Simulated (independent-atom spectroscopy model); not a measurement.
# HoCo₁₂B₆: electron backscattering and penetration

Material: HoCo₁₂B₆, density 8.423 g/cm³ (from a DFT-relaxed cell). Monte Carlo simulation with 6000 electron tracks, free-atom Dirac elastic cross sections and the Joy-Luo stopping power; no straggling, secondaries or channelling.

Input settings:

```yaml
task: "sem"
elements: ["Ho", "Co", "B"]
counts: [1, 12, 6]
density: 8.423   # g/cm^3
beam_energy: [2, 5, 15]   # keV
tilt: 45   # deg
```

Beam tilt 45° from the normal.

```tsv
beam (keV)	backscatter coefficient	mean exit energy / beam energy	depth holding 99 % of tracks (nm)	median deposition depth (nm)	radius holding 90 % of exits (nm)
2	0.39	0.70	28	7.1	16
5	0.39	0.72	110	30	66
15	0.41	0.73	630	180	400
```

Run: 0.62 s of CPU time on 1 thread of Intel(R) Xeon(R) Processor @ 2.60GHz (shared host), peak memory 0.87 GiB.
